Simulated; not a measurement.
SiGe3 in space group P-4m2 (No. 115; Si on 1a, Ge on 2g, Ge on 1c) at seven volumes, the unnamed program at the PBEsol level (PAW), shape and atoms relaxed at each. One row is withheld.

```
V (Å³/atom)  P (GPa)
-----------  -------
20.024          8.76
20.684             ?
21.344          2.44
22.004          0.00
22.664         -2.06
23.324         -3.80
23.984         -5.14
```

Problem. Fit the shown pressures and predict the withheld one.

Solution. P = (3/2)B₀(x^(7/2) − x^(5/2))[1 + (3/4)(B′ − 4)(x − 1)] with x = (V₀/V)^(2/3). Least squares on the six rows gives V₀ = 22.001 Å³/atom, B₀ = 74.0 GPa, B′ = 4.87. At V = 20.684, x = 1.0420 and P = 5.31 GPa. The run itself gave 5.34 GPa.

The start of the workflow was typed in or built on a structure type; neither database checked (COD, Materials Project) lists it. Its standing as an ambient phase is unchecked. Symmetry was held in the PBEsol relaxation; of distortions, only those at the zone centre were tested.

Potentials: the earlier of the program's two PAW sets. The files were generated under PBE; for other functionals the program regenerates the frozen cores, and for LDA and PBEsol the local potential too.
